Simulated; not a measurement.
Q: InPd (CsCl type, space group No. 221) is relaxed with plane-wave PAW PBEsol. What lattice parameters of the conventional cell result?

A: a = 3.247 Å.

Space group Pm-3m (CsCl type). The PBEsol relaxation kept the symmetry of its start; of distortions, only those at the zone centre were tested. No spin polarisation was allowed.

Potentials: the later of the program's two PAW sets.
